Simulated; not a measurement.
Data:

Be2Ru:
```
CELL_PARAMETERS angstrom
      0.00000     3.03706     3.03706
      3.03706     0.00000     3.03706
      3.03706     3.03706     0.00000
ATOMIC_POSITIONS crystal
  Be 0.62500 0.62500 0.62500
  Be 0.12500 0.62500 0.62500
  Be 0.62500 0.12500 0.62500
  Be 0.62500 0.62500 0.12500
  Ru 0.25000 0.25000 0.25000
  Ru 0.00000 0.00000 0.00000
```

This is the PBEsol-relaxed structure.

Question: All from PBEsol in a plane-wave PAW code, unless another level is named. Estimate the Hill bulk and shear moduli.

Answer: 221 and 142 GPa.

Question: And the highest zone-centre frequency?

Answer: 801 cm⁻¹.

Space group Fd-3m (cubic Laves (MgCu2 type)). A made-up cell: these elements were put on the sites of a structure type; neither database checked (COD, Materials Project) lists it. Its standing as an ambient phase is unchecked. The cell was relaxed with PBEsol under the symmetry of its start; its stability against distortions is not shown here. No spin polarisation was allowed. As this level gives no gap, shear constants depend on the k-mesh and smearing (Fermi–Dirac, 0.1 eV here). As this level gives no gap, phonon frequencies hold no LO–TO term and depend on the k-mesh and smearing (Fermi–Dirac, 0.1 eV here).

Potentials: the earlier of the program's two PAW sets. The files were generated under PBE; for other functionals the program regenerates the frozen cores, and for LDA and PBEsol the local potential too.
